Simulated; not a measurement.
**Rb2CdSe2O6 — ⁸⁵Rb NMR of the central transition**

Cell: a measured structure from the Crystallography Open Database (COD), its atoms then relaxed with PBE in this cell.

```cif
data_Rb2CdSe2O6
_symmetry_space_group_name_H-M 'R-3m:H'
_symmetry_Int_Tables_number 166
_cell_length_a 5.7503
_cell_length_b 5.7503
_cell_length_c 19.6685
_cell_angle_alpha 90.000
_cell_angle_beta 90.000
_cell_angle_gamma 120.000
loop_
_atom_site_label
_atom_site_type_symbol
_atom_site_symmetry_multiplicity
_atom_site_Wyckoff_symbol
_atom_site_fract_x
_atom_site_fract_y
_atom_site_fract_z
Rb Rb 6 c 0.0000 0.0000 0.8023
Cd Cd 3 a 0.0000 0.0000 0.0000
Se Se 6 c 0.0000 0.0000 0.6259
O O 18 h 0.1561 0.8439 0.5887
```

One atom of each set is listed; the run and its k-mesh use a cell of 11 atoms with edges of 7.35, 7.35, 7.35 Å.

Computed with an electronic-structure code: DFT, r2SCAN, plane waves and PAW, scalar-relativistic, 500 eV cutoff, Γ-centred 4×4×4 k-points, Fermi–Dirac smearing 0.02 eV.

⁸⁵Rb has I = 5/2 and Q = 276.0 mb (Pyykkö 2018); at 23.5 T its Larmor frequency is ν₀ = 96.9 MHz. Only the quadrupole interaction is simulated: positions count from each site's isotropic chemical shift, and J coupling is left out, as are shift anisotropy and dipolar coupling, which fast spinning averages.

Simulated pattern of one Rb site (fast magic-angle spinning, Gaussian broadening 0.09 kHz):

offset (kHz), height and a bar:
```
   -1.827          0 
   -1.785          1 
   -1.742          3 #
   -1.699          5 #
   -1.656          5 ##
   -1.613          5 ##
   -1.570          6 ##
   -1.527          6 ##
   -1.484          6 ##
   -1.441          6 ##
   -1.398          6 ##
   -1.355          6 ##
   -1.312          6 ##
   -1.269          7 ##
   -1.227          7 ##
   -1.184         10 ###
   -1.141         28 ########
   -1.098         65 ###################
   -1.055         78 #######################
   -1.012         63 ###################
   -0.969         51 ###############
   -0.926         46 ##############
   -0.883         43 #############
   -0.840         41 ############
   -0.797         40 ############
   -0.754         39 ############
   -0.711         39 ############
   -0.668         39 ############
   -0.626         40 ############
   -0.583         41 ############
   -0.540         43 #############
   -0.497         45 #############
   -0.454         48 ##############
   -0.411         54 ################
   -0.368         63 ###################
   -0.325         83 #########################
   -0.282        100 ##############################
   -0.239         71 #####################
   -0.196         21 ######
   -0.153          2 #
```

(1) Which |C_Q| and η does the pattern imply?

Answers

(1) The pattern spans 1.50 kHz before broadening and its centre of gravity is at -0.701 kHz, which fixes P_Q; the places of the horns and steps fix η. That gives P_Q = 3.37 MHz, |C_Q| = 3.37 MHz and η = 0.00. The sign of C_Q can't be read from the pattern.

An axis of threefold or higher order runs through Rb, so V_zz lies along it and η is zero.

The largest force is 0.8 eV/Å, so the atoms aren't at the calculated equilibrium and relaxing them would move these values. Without spin–orbit coupling (the program notes it for Rb) the gradients can shift by some per cent, and by up to a factor of two, as the program warns.

Hardware: 1 thread of AMD EPYC 9R14 (Zen 4) (x86_64; 16 cores open to the job, memory cap 2.5 GiB, no GPU), a shared host with a load of 0.3 a core. Wall time 18 s, CPU time 18 s, peak memory 1.3 GiB.
